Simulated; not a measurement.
EuS:
```
EuS
1.0
    0.00000     2.93679     2.93679
    2.93679     0.00000     2.93679
    2.93679     2.93679     0.00000
Eu S
1 1
Direct
  0.00000   0.00000   0.00000
  0.50000   0.50000   0.50000
```
Starting moments (μB, in the order of the atoms Eu S): 7.1 -0.1.

Relaxed with r²SCAN.

**Question.** Map the spin density (μB/Å³) on the plane through (0.000, 0.000, 0.000) spanned by u = [1, 0, 0] and v = [0, 1, -1] in lattice vectors, from DFT-r²SCAN with PAW potentials.

**Answer.** x is the fraction of u, y of v (the angle between them is 90°; rows are the nearest grid lines); atoms in the plane: Eu at (0.00, 0.00), S at (0.50, 0.50).
```
y \ x   0.000  0.0952  0.190   0.286   0.381   0.476   0.524   0.619   0.714  0.810  0.905   1.00
------  -----  ------  -----  ------  ------  ------  ------  ------  ------  -----  -----  -----
1.00     17.7    6.61  0.450   0.040   0.011   0.008   0.008   0.011   0.040  0.450   6.61   17.7
0.905    6.61    2.52  0.234   0.028   0.010   0.007   0.007   0.010   0.028  0.234   2.52   6.61
0.857    1.98   0.820  0.120   0.020   0.008   0.005   0.005   0.008   0.020  0.120  0.820   1.98
0.762   0.120   0.076  0.025   0.008   0.001  -0.003  -0.003   0.001   0.008  0.025  0.076  0.120
0.714   0.040   0.028  0.013   0.004  -0.005  -0.012  -0.012  -0.005   0.004  0.013  0.028  0.040
0.619   0.011   0.010  0.005  -0.005  -0.021  -0.024  -0.024  -0.021  -0.005  0.005  0.010  0.011
0.524   0.008   0.007  0.002  -0.012  -0.024   0.001   0.001  -0.024  -0.012  0.002  0.007  0.008
0.476   0.008   0.007  0.002  -0.012  -0.024   0.001   0.001  -0.024  -0.012  0.002  0.007  0.008
0.381   0.011   0.010  0.005  -0.005  -0.021  -0.024  -0.024  -0.021  -0.005  0.005  0.010  0.011
0.286   0.040   0.028  0.013   0.004  -0.005  -0.012  -0.012  -0.005   0.004  0.013  0.028  0.040
0.238   0.120   0.076  0.025   0.008   0.001  -0.003  -0.003   0.001   0.008  0.025  0.076  0.120
0.143    1.98   0.820  0.120   0.020   0.008   0.005   0.005   0.008   0.020  0.120  0.820   1.98
0.0952   6.61    2.52  0.234   0.028   0.010   0.007   0.007   0.010   0.028  0.234   2.52   6.61
0.000    17.7    6.61  0.450   0.040   0.011   0.008   0.008   0.011   0.040  0.450   6.61   17.7
```

The density is the valence pseudo-density with augmentation charge, so the spin density within about 1 Å of a nucleus is not the all-electron one. The peak on the Eu nucleus is an artefact of this smoothing: true 4f density vanishes at the nucleus.

Space group Fm-3m (rock salt). Symmetry was held in the r²SCAN relaxation. Spin order of the final state: ferromagnetic, chosen from 3 collinear starts compared on coarse meshes (ties went to the first, and starts can fall back to one state), not a proven ground state. Caveat: open 4f shells can settle in a state that is not the lowest. Other orbital occupations within this spin state were not tried. No Hubbard U is applied. Scalar-relativistic: spin–orbit coupling is off unless named, which matters more the heavier the elements.

Potentials: the later of the program's two PAW sets.
